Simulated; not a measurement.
With PBE in a plane-wave PAW code, InTe in the rock salt structure (Fm-3m) relaxes to a = 6.286 Å. In has 6 nearest neighbours from 3.14 Å (octahedral); Te has 6 nearest neighbours from 3.14 Å (octahedral). Against the elements it lies at -0.30 eV/atom, with no fitted shifts.

Electronic character: metallic (no gap).

The bulk modulus is 39.9 GPa.

The workflow started from an entry of the Crystallography Open Database (COD). Its standing as an ambient phase is unchecked. The cell was relaxed with PBE under the symmetry of its start; whether a distortion lowers the energy is not shown. With an odd number of electrons in the cell and no spin polarisation, the count alone makes it a metal. The references are the lowest solids computed at this level, not always the standard phases. Scalar-relativistic: spin–orbit coupling is off unless named, which matters more the heavier the elements.

Potentials: the later of the program's two PAW sets.
